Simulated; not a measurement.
Input file:

```yaml
crystal:
  lattice:
    - [2.8534423534, 0.1220502092, 0.0]
    - [0.2022106848, 4.8742885571, 0.0]
    - [0.0, 0.0, 5.2681833745]
  atoms:
    - { symbol: Li, position: [0.0, 0.0, 1.0024371763] }
    - { symbol: Li, position: [0.5, 0.0, 0.4887762755] }
    - { symbol: Li, position: [0.5, 0.5, 0.8298993075] }
    - { symbol: Mg, position: [0.0, 0.5, 0.3455542408] }
basis:
  ecutwfc: 420
kpoints:
  mp_grid: { grid: [14, 8, 8] }
hamiltonian:
  xc: pbe
scf:
  occupations: { method: gaussian, width: 0.1 }
output:
  forces: true
  stress: true
  eigenvalues: true
```

It can be run as
```bash
dft run input.yaml --threads 1 --pin off --backend cpu --events-out ev --progress --plain --runs-dir out  # memory cap (--max-ram) not shown
```

Level of theory: DFT PBE, scalar-relativistic, plane waves, PAW.

From the run's log, abridged:

```
Pseudopotentials: kind: paw
Pseudopotential: Li, paw, valence charge 3, recommended cutoff 420 eV (normal)
Pseudopotential: Mg, paw, valence charge 10, recommended cutoff 420 eV (normal)
Functional definition: PBE
Crystal: 4 atoms, lattice volume = 73.143 Å³
Basis set: ecut = 420 eV, 1413 PW (Γ), exchange–correlation on 40×72×72 points (8 copies of the dense FFT grid, shifted against one another)
Bands: 14, of which v1, the nominal top of the filled ones, is band 10 counted from 1 (9 counted from 0)
Symmetry: 2 space group operations
Space group: P2 (ITA 3), of the structure as read, at distance tolerance 4.2e-5 Å
k-points: 290 of 896 (time reversal used)
Initial density: superposition of atomic densities (neutral atoms: chi_scale 0, normalization atom), corrected by the library's trained network
Initial wavefunctions: pseudopotential atomic-orbital guess
Functional: x = pbe(κ = 0.804, μ = 0.21951497), c = pbe(β = 0.06672455)
SCF iter   1: F=—  HF=-2537.867653 eV  |F-HF|=—  |Δ(HF+E_count)|=         —  Δρ=1.05e-3  dr2=1.89e-3  ethr=1.77e-3  ⟨swp⟩=4.4  Hψ=20665  notcnv=0
SCF iter   2: F=—  HF=-2537.867084 eV  |F-HF|=—  |Δ(HF+E_count)|=   5.69e-4  Δρ=7.25e-4  dr2=9.03e-4  ethr=9.95e-6  ⟨swp⟩=1.7  Hψ=6932  notcnv=0
SCF iter   3: F=—  HF=-2537.866978 eV  |F-HF|=—  |Δ(HF+E_count)|=   1.06e-4  Δρ=3.33e-4  dr2=4.66e-5  ethr=4.75e-6  ⟨swp⟩=2.1  Hψ=5468  notcnv=0
SCF iter   4: F=—  HF=-2537.866907 eV  |F-HF|=—  |Δ(HF+E_count)|=   7.10e-5  Δρ=1.18e-4  dr2=8.03e-6  ethr=2.45e-7  ⟨swp⟩=2.0  Hψ=6551  notcnv=0
SCF iter   5: F=—  HF=-2537.866903 eV  |F-HF|=—  |Δ(HF+E_count)|=   4.16e-6  Δρ=5.90e-5  dr2=7.97e-7  ethr=4.23e-8  ⟨swp⟩=2.6  Hψ=6259  notcnv=0
SCF iter   6: F=—  HF=-2537.866902 eV  |F-HF|=—  |Δ(HF+E_count)|=   8.54e-7  Δρ=1.41e-5  dr2=3.53e-7  ethr=4.19e-9  ⟨swp⟩=2.0  Hψ=6715  notcnv=0
SCF iter   7: F=-2537.866902 eV  HF=-2537.866902 eV  |F-HF|=1.02e-7  |Δ(HF+E_count)|=   6.55e-8  Δρ=1.35e-5  dr2=4.48e-8  ethr=5.26e-10  ⟨swp⟩=3.9  Hψ=14125  notcnv=0
SCF 1 converged in 7 iterations: F = -2537.866902 eV  dr2 = 4.48e-8
SCF converged after 7 iterations
Free energy (F): -2537.866902 eV
Harris-Foulkes:  -2537.866902 eV  (|F-HF|=1.02e-7)
Internal energy: -2537.858598 eV  (E = F + TS)
E sigma→0 (E₀):  -2537.862750 eV
Entropy (-TS):   -0.008305 eV (-2.076 meV/atom)
Fermi energy:    2.848013 eV
--- Per-component energies (eV) ---
  E_band       = -638.508282
  E_kinetic    = 140.595881
  E_local      = -2239.145469  (includes V_loc(G=0)·N_el)
  E_nonlocal   = -3.677969
  E_hartree    = 803.180236
  E_xc         = -59.751987
  E_vxc        = -77.045397  (∫ρ·V_xc dr)
  E_paw        = -355.341549  (= ΣΔE_a)
  E_vpaw       = -65.604878  (= ΣTr[D̂ρ^β])
  E_aug_tail   = 0.000037  (compensation charges beyond the density's cutoff)
  E_ewald      = -823.717777
  E_smearing   = -0.008305  (= −TS)
--- Forces (eV/Å), atoms counted from 1 ---
  atom   1  Li     0.00000000     0.00000000    -0.06571989
  atom   2  Li     0.00000000     0.00000000     0.20011109
  atom   3  Li     0.00000000     0.00000000     0.08862611
  atom   4  Mg     0.00000000     0.00000000    -0.22302505
--- Stress (GPa, compression-positive) ---
        4.797184      -0.648860       0.000000
       -0.648860       2.833183       0.000000
        0.000000       0.000000       1.041758
  P = ⅓ Tr σ = 2.8907 GPa (28.907 kbar)
--- Band table (eV; the first three rows and the last of 290) ---
  k-point 0: bands = ["-72.7894", "-43.5173", "-43.3378", "-43.2698", "-39.5444", "-39.5386", "-39.5175", "-2.2016", "1.9792", "2.2621", "3.0023", "4.9145", "6.9711", "8.0906"]
  k-point 1: bands = ["-72.7894", "-43.5172", "-43.3379", "-43.2698", "-39.5444", "-39.5386", "-39.5175", "-2.1496", "1.4156", "2.3416", "3.6570", "4.9473", "6.1989", "8.2932"]
  k-point 2: bands = ["-72.7894", "-43.5172", "-43.3379", "-43.2699", "-39.5444", "-39.5386", "-39.5175", "-2.0041", "0.6681", "2.5784", "4.5611", "5.1077", "5.2029", "8.0529"]
  k-point 289: bands = ["-72.7848", "-43.5037", "-43.3249", "-43.2570", "-39.5751", "-39.5373", "-39.5331", "2.5766", "3.1518", "3.4979", "3.8167", "4.3457", "5.9471", "6.2570"]
```

The calculation finished and met its thresholds.

Run time: the PBE single point behind this (4 atoms in its input) took 20 s of wall time on one thread (processor not recorded). The program was a development build.
